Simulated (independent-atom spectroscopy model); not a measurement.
**X-ray fluorescence of NdAl₈Fe₄**

Material: NdAl₈Fe₄, density 4.964 g/cm³ (from a DFT-relaxed cell). Calculated with the Sherman equation for a thick sample under monochromatic light: primary fluorescence only, ideal detector. Only a fixed set of main lines is modelled (Kα, Kβ; from Sc Lℓ, Lη, Lα, Lβ1-4,6,15, Lγ1-3; from Gd Mα and Mβ, which are rough), and Siegbahn partners within 80 eV are merged at their weighted mean. Lines under 1 keV or 0.3 % are left out.

Input settings:

```yaml
task: "xrf"
elements: ["Nd", "Al", "Fe"]
counts: [1, 8, 4]
density: 4.964   # g/cm^3
photon_energy: 17.479   # keV
incidence_angle: 60   # deg
take_off_angle: 40   # deg
```

Conditions: 17.479 keV photons, incidence 60°, take-off 40° from the surface.

```
energy (keV)  assignment  relative intensity  depth (μm)
       4.633       Nd Lℓ                0.42         4.8
       5.228    Nd Lα1,2                14.2         6.5
       5.722      Nd Lβ1                10.3         8.0
       5.723      Nd Lβ4                 2.0         8.0
       5.829      Nd Lβ3                 3.1         8.4
       6.090   Nd Lβ2,15                 3.3         9.3
       6.400    Fe Kα1,2               100.0         6.6
       6.604      Nd Lγ1                 1.5         7.1
       6.894    Nd Lγ2,3                0.97         6.5
       7.058    Fe Kβ1,3                14.0         6.9
```

The depth is the 1/e sampling depth of each line in this geometry.

No peak is listed for Al: its lines are not excited, lie outside the range or fall under the cut.
